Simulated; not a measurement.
TiPbO$_{3}$ (cubic perovskite), relaxed and computed with several functionals (plane waves, PAW).

| functional | a (Å) | gap (eV) | B₀ by P(V) fit (GPa) |
|---|---|---|---|
| r²SCAN | 3.936 | 1.93 | 193 |
| PBEsol | 3.920 | 1.58 | 191 |
| PBE | 3.967 | 1.66 | 173 |
| HSE06 | 3.923 | 2.72 | 198 |
| LDA | … | … | … |

Question: What belongs in the gaps?

Answer: 
- LDA, a (Å): 3.885
- LDA, gap (eV): 1.52
- LDA, B₀ by P(V) fit (GPa): 206

Not the usual ambient phase: TiPbO3, cubic perovskite. Unstable at this level: TiPbO3, cubic perovskite with r²SCAN; TiPbO3, cubic perovskite with PBEsol; TiPbO3, cubic perovskite with LDA. All cells were relaxed under the symmetry of their starts (and spin orders); stability against distortions was not tested throughout. Named crystals with no word on spin ran without spin polarisation. Spin–orbit coupling is left out wherever it is not named.

Potentials: the earlier of the program's two PAW sets. The files were generated under PBE; for other functionals the program regenerates the frozen cores, and for LDA and PBEsol the local potential too.

The program is a plane-wave DFT code.
